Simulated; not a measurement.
With DFT-PBE with PAW potentials, MgCN$_{2}$ in the trigonal phase (R-3m; Mg on 3a, C on 3b, N on 6c) relaxes to a = 3.305 Å, c = 14.201 Å. Mg has 6 nearest neighbours from 2.22 Å (octahedral); C has 2 nearest neighbours from 1.23 Å (linear). Against the elements it lies at -0.59 eV/atom, with no fitted shifts.

It is gapped at this level: 3.77 eV (indirect). The valence maximum lies at T and the conduction minimum at L (3 equivalent valleys).

The first step of the workflow began from a Materials Project structure, measured or hypothetical; the Crystallography Open Database copy checked does not list it. Whether it is the stable phase at ambient conditions was not checked. The cell was relaxed with PBE under the symmetry of its start; whether a distortion lowers the energy is not shown. The references are the lowest solids computed at this level, not always the standard phases (solids in place of the gases).

Potentials: the later of the program's two PAW sets.
